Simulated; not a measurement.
A scan (energy against volume; even scaling of the relaxed cell, symmetry kept) gave these values. Method: PBE (plane waves to 420 eV, PAW, scalar-relativistic).

The bulk modulus B₀ (third-order Birch-Murnaghan fit) comes out as 147 GPa and the pressure derivative B₀′ (fit) is 4.8. The equilibrium volume of the fit is 19.37 Å³/atom.

Problem. Of these crystals, all scanned alike, which one is it?
A. SrIr₂ (cubic Laves, MgCu2 type)
B. AlAs (zinc blende)
C. CsPbBr₃ (cubic perovskite)
D. W (bcc, W type)

Solution. A, SrIr₂ (cubic Laves, MgCu2 type). The others have, for the bulk modulus: CsPbBr3 18.5 GPa, AlAs 66.9 GPa, W 303 GPa

All were relaxed with their symmetry unable to fall. Spin-orbit coupling is left out. SrIr2 is run without spin polarisation. This is a high-temperature form of CsPbBr3. W is run without spin polarisation.

(A scan under strain: stresses follow from slopes of the energy per volume, elastic moduli from its curvatures.)
